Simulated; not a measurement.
A starting guess for NbAs:

```
CELL_PARAMETERS angstrom
      2.16783    -5.72858     0.00000
      2.16783     5.72858     0.00000
      0.00000     0.00000     4.27219
ATOMIC_POSITIONS crystal
  As 0.56400 0.43600 0.75000
  As 0.43600 0.56400 0.25000
  Nb 0.85475 0.14525 0.75000
  Nb 0.14525 0.85475 0.25000
```

Task: What pressure and largest force component does DFT-PBE with PAW potentials find here?

Result: -20.5 GPa and 1.79 eV/Å.

Task: Cell and atoms are relaxed under the start's symmetry. What changes?

Result: The volume shrinks by 32.2 % and the energy changes by -1648 meV/atom; space group Cmcm. Structure at the end of this first relaxation, on a coarse k-mesh:
```
CELL_PARAMETERS angstrom
      1.67485    -4.79094     0.00000
      1.67485     4.79094     0.00000
      0.00000     0.00000     4.48123
ATOMIC_POSITIONS crystal
  As 0.61946 0.38054 0.75000
  As 0.38054 0.61946 0.25000
  Nb 0.90649 0.09351 0.75000
  Nb 0.09351 0.90649 0.25000
```

A made-up cell: these elements were put on the sites of a structure type; neither database checked (COD, Materials Project) lists it. COD files the formula under space group No. 109, so this cell is another polymorph or a model. Whether it is the stable phase at ambient conditions was not checked. Symmetry was held in the PBE relaxation; whether a distortion lowers the energy is not shown. No spin polarisation was allowed.

Potentials: the later of the program's two PAW sets.
